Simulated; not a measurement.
Problem. W2C in space group P-3m1 (No. 164; C on 1a, W on 2d) is relaxed with the unnamed program at the r²SCAN level (PAW). What lattice parameters of the conventional cell result?

Solution. a = 3.049 Å, c = 4.654 Å.

Problem. Give the free coordinates with the occupied sites.

Solution. In one choice of origin and axes:

| atom | site | symmetry | x | y | z |
|---|---|---|---|---|---|
| C | 1a | -3m. | 0.0000 | 0.0000 | 0.0000 |
| W | 2d | 3m. | 0.3333 | 0.6667 | 0.2536 |

Problem. Is it a metal or does it have a gap at this level?

Solution. No gap at this level.

Symmetry was held in the r²SCAN relaxation; of distortions, only those at the zone centre were tested. The run is not spin-polarised. Spin–orbit coupling is left out wherever it is not named.

Potentials: the later of the program's two PAW sets.
